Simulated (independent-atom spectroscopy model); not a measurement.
# Angle-resolved photoemission from 16 nm TaN on Al₂O₃

Simulated: angle-resolved photoelectron peak ratio of a uniform film on a substrate, with effective attenuation lengths from TPP-2M inelastic mean free paths (nominal band gaps) corrected for elastic scattering by the single-scattering albedo, Dirac-Hartree-Slater cross sections, magic-angle geometry in the dipole approximation. Angles are from the surface normal. Film TaN (12.92 g/cm³) on Al₂O₃ (3.95 g/cm³), photon energy 9251.7 eV, peaks Ta 3p3/2 (film) and Al 1s (substrate).

Attenuation lengths: 6.47 nm for the film peak in the film, 6.99 nm for the substrate peak in the film and 12.7 nm in the substrate.

The ratio is R = R∞·[1 − exp(−d/(L_f cos θ))]/exp(−d/(L_s cos θ)), with L_f and L_s the first two lengths and R∞ = 2.708 the ratio of the bulk signals, which holds the third.

| emission angle (°) | film/substrate ratio |
| --- | --- |
| 0 | 24.5 |
| 10 | 25.5 |
| 20 | 28.8 |
| 30 | 35.9 |
| 40 | 51.7 |
| 45 | 67.0 |
| 50 | 93.5 |
| 55 | 145 |
